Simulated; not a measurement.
A scan (energy against volume; even scaling of the relaxed cell, symmetry kept) gave these values. These are PBE (plane waves to 420 eV, PAW, scalar-relativistic) values and carry that method's errors.

- Bulk modulus B₀ (third-order Birch-Murnaghan fit): 139 GPa
- Pressure derivative B₀′ (fit): 2.6
- Equilibrium volume of the fit: 12.82 Å³/atom

Of these crystals, all scanned alike, which one is it?
(A) hypothetical Co (simple cubic)
(B) ZrO₂ (fluorite)
(C) ZnSe (zinc blende)
(D) MgTe (zinc blende)

A, hypothetical Co (simple cubic). The others have, for the bulk modulus: ZnSe 56.6 GPa, MgTe 33.9 GPa, ZrO2 236 GPa

All were relaxed with their symmetry unable to fall. Co was placed on the given prototype; in this space group it isn't among the measured cells at hand, so it is a hypothetical phase, unless it forms under other conditions; the measured ambient cells at hand have space group No. 194 or 225. Relaxed Co ends ferromagnetic. Spin-orbit coupling is left out. This is a high-temperature form of ZrO2. This structure of MgTe comes from the Materials Project and wasn't matched to a measured cell, so whether it has been observed is unchecked; the measured ambient cells at hand have space group No. 186. ZrO2 is run without spin polarisation. The magnetic order is the one the run started from; other orders were not tried. (This holds for the magnetic or f-shell members.)

(Under strain, the slope of the energy per volume gives the stress and its curvature an elastic modulus.)
